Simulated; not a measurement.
TeO2:
```cif
data_O8Te4
_chemical_formula_sum 'Te4 O8'
_space_group_name_H-M_alt 'P 1'
_space_group_IT_number 1
_cell_length_a 4.84360
_cell_length_b 4.84605
_cell_length_c 7.70383
_cell_angle_alpha 90.000
_cell_angle_beta 90.000
_cell_angle_gamma 90.000
loop_
_space_group_symop_operation_xyz
  'x, y, z'
loop_
_atom_site_label
_atom_site_type_symbol
_atom_site_fract_x
_atom_site_fract_y
_atom_site_fract_z
_atom_site_occupancy
Te1 Te 0.72004 0.47011 0.62500 1
Te2 Te 0.77996 0.52989 0.12500 1
Te3 Te 0.27996 0.97011 0.87500 1
Te4 Te 0.22004 0.02989 0.37500 1
O1 O 0.11093 0.26185 0.19098 1
O2 O 0.38907 0.73815 0.69098 1
O3 O 0.88907 0.76185 0.30902 1
O4 O 0.61093 0.23815 0.80902 1
O5 O 0.98794 0.13871 0.55902 1
O6 O 0.51206 0.86129 0.05902 1
O7 O 0.01206 0.63871 0.94098 1
O8 O 0.48794 0.36129 0.44098 1
```

Relaxed with r²SCAN.

Q: Which orbitals make up the states near the band edges in DFT-r²SCAN with PAW potentials?

A: Top 1 eV of the valence band: O 2p 73 %, Te 5p 12 %, Te 5s 12 %. Bottom 1 eV of the conduction band: Te 5p 68 %, O 2s 13 %, O 2p 12 %, outside the projected shells 5 %. Projections are on Löwdin-orthogonalised atomic valence shells; empty p or d shells of many metals are not among them.

Q: Tabulate the density of states.

A: States/eV per cell of 12 atoms, in 0.25 eV bins, energy from the valence-band maximum.

| E (eV) | total | O 2p | Te 5p | Te 5s |
|---|---|---|---|---|
| -7.85 | 0.46 | 0.14 | 0.04 | 0.21 |
| -7.60 | 0.33 | 0.09 | 0.03 | 0.15 |
| -7.35 | 0.23 | 0.06 | 0.02 | 0.10 |
| -7.10 | 0.17 | 0.05 | 0.02 | 0.06 |
| -6.85 | 1.10 | 0.67 | 0.35 | 0.05 |
| -6.60 | 4.06 | 2.62 | 1.34 | 0.04 |
| -6.35 | 5.80 | 3.75 | 1.86 | 0.07 |
| -6.10 | 4.48 | 2.88 | 1.37 | 0.09 |
| -5.85 | 2.00 | 1.21 | 0.58 | 0.12 |
| -5.60 | 4.75 | 2.87 | 1.34 | 0.30 |
| -5.35 | 6.50 | 3.89 | 1.99 | 0.34 |
| -5.10 | 7.34 | 4.59 | 2.16 | 0.27 |
| -4.85 | 7.80 | 4.94 | 2.29 | 0.19 |
| -4.60 | 3.39 | 2.21 | 0.92 | 0.09 |
| -4.35 | 2.27 | 1.57 | 0.52 | 0.05 |
| -4.10 | 5.47 | 3.87 | 1.17 | 0.13 |
| -3.85 | 7.28 | 5.23 | 1.39 | 0.19 |
| -3.60 | 2.31 | 1.68 | 0.44 | 0.06 |
| -3.35 | 7.83 | 5.72 | 1.39 | 0.33 |
| -3.10 | 7.50 | 5.34 | 1.33 | 0.46 |
| -2.85 | 6.44 | 5.69 | 0.39 | 0.11 |
| -2.60 | 9.25 | 8.40 | 0.44 | 0.08 |
| -2.35 | 11.94 | 10.88 | 0.52 | 0.15 |
| -2.10 | 11.21 | 10.24 | 0.45 | 0.17 |
| -1.85 | 11.61 | 10.64 | 0.46 | 0.19 |
| -1.60 | 11.27 | 10.25 | 0.45 | 0.28 |
| -1.35 | 16.11 | 15.01 | 0.47 | 0.27 |
| -1.10 | 7.83 | 7.06 | 0.32 | 0.26 |
| -0.85 | 8.11 | 6.45 | 0.75 | 0.69 |
| -0.60 | 4.85 | 3.64 | 0.58 | 0.51 |
| -0.35 | 8.64 | 6.00 | 1.19 | 1.19 |
| -0.10 | 4.89 | 3.26 | 0.71 | 0.77 |
| 0.15 | 0.00 | 0.00 | 0.00 | 0.00 |
| 0.40 | 0.00 | 0.00 | 0.00 | 0.00 |
| 0.65 | 0.00 | 0.00 | 0.00 | 0.00 |
| 0.90 | 0.00 | 0.00 | 0.00 | 0.00 |
| 1.15 | 0.00 | 0.00 | 0.00 | 0.00 |
| 1.40 | 0.00 | 0.00 | 0.00 | 0.00 |
| 1.65 | 0.00 | 0.00 | 0.00 | 0.00 |
| 1.90 | 0.00 | 0.00 | 0.00 | 0.00 |
| 2.15 | 0.00 | 0.00 | 0.00 | 0.00 |
| 2.40 | 0.00 | 0.00 | 0.00 | 0.00 |
| 2.65 | 0.00 | 0.00 | 0.00 | 0.00 |
| 2.90 | 0.00 | 0.00 | 0.00 | 0.00 |
| 3.15 | 0.00 | 0.00 | 0.00 | 0.00 |
| 3.40 | 0.23 | 0.02 | 0.16 | 0.00 |
| 3.65 | 3.79 | 0.34 | 2.67 | 0.03 |
| 3.90 | 3.33 | 0.39 | 2.29 | 0.03 |
| 4.15 | 4.70 | 0.67 | 3.15 | 0.05 |
| 4.40 | 3.67 | 0.60 | 2.42 | 0.05 |
| 4.65 | 6.84 | 1.29 | 4.34 | 0.12 |
| 4.90 | 6.12 | 1.19 | 3.91 | 0.08 |
| 5.15 | 3.48 | 0.79 | 2.12 | 0.06 |
| 5.40 | 3.08 | 0.72 | 1.86 | 0.05 |
| 5.65 | 4.47 | 1.08 | 2.64 | 0.11 |
| 5.90 | 5.60 | 1.41 | 3.29 | 0.15 |
| 6.15 | 3.35 | 0.88 | 1.94 | 0.10 |
| 6.40 | 2.61 | 0.74 | 1.42 | 0.13 |
| 6.65 | 5.54 | 1.60 | 2.97 | 0.30 |
| 6.90 | 7.87 | 2.34 | 4.12 | 0.43 |
| 7.15 | 6.41 | 1.91 | 3.28 | 0.36 |
| 7.40 | 6.54 | 1.98 | 3.39 | 0.37 |
| 7.65 | 9.93 | 3.22 | 4.87 | 0.79 |
| 7.90 | 5.89 | 1.87 | 2.95 | 0.42 |
| 8.15 | 1.58 | 0.48 | 0.86 | 0.06 |

Space group P4_12_12. The first step of the workflow began from a Materials Project structure, measured or hypothetical; the Crystallography Open Database files this formula in space group No. 92, but the cells were not matched. Whether it is the stable phase at ambient conditions was not checked. The cell was relaxed with r²SCAN under the symmetry of its start; its stability against distortions is not shown here. Scalar-relativistic: spin–orbit coupling is off unless named, which matters more the heavier the elements.

Potentials: the later of the program's two PAW sets.
